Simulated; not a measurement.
With plane-wave PAW PBEsol, GaIr$_{3}$N in the anti-perovskite structure (Pm-3m) relaxes to a = 4.046 Å. Ga has 12 nearest neighbours from 2.86 Å (cuboctahedral); N has 6 nearest neighbours from 2.02 Å (octahedral). Against the elements it lies at 0.54 eV/atom, with no fitted shifts.

Electronic character: metallic (no gap). Gap from PBEsol with spin–orbit coupling: none (metallic). The magnetic state found is non-magnetic (starting moments vanished).

An equation-of-state fit gives a bulk modulus of 272 GPa. The relaxed-ion elastic constants in GPa are C11 = 375, C12 = 221, C44 = 22.0. The elastic constants imply a Debye temperature near 215 K. The highest mode at Γ lies at 297 cm⁻¹.

The start of the workflow was typed in or built on a structure type; neither database checked (COD, Materials Project) lists it. Whether it is the stable phase at ambient conditions was not checked. The cell was relaxed with PBEsol under the symmetry of its start. At this level the phase is dynamically unstable (imaginary phonons). The workflow began spin-polarised and lost its moments. The volume moved by 17 % from the start of the relaxation. Its formation energy is positive at this level, so the cell may be metastable or incomplete. As this level gives no gap, shear constants depend on the k-mesh and smearing (Fermi–Dirac, 0.1 eV here). As this level gives no gap, phonon frequencies hold no LO–TO term and depend on the k-mesh and smearing (Fermi–Dirac, 0.1 eV here). The references are the lowest solids computed at this level, not always the standard phases (solids in place of the gases). Scalar-relativistic: spin–orbit coupling is off unless named, which matters more the heavier the elements.

Potentials: the earlier of the program's two PAW sets. The files were generated under PBE; for other functionals the program regenerates the frozen cores, and for LDA and PBEsol the local potential too.
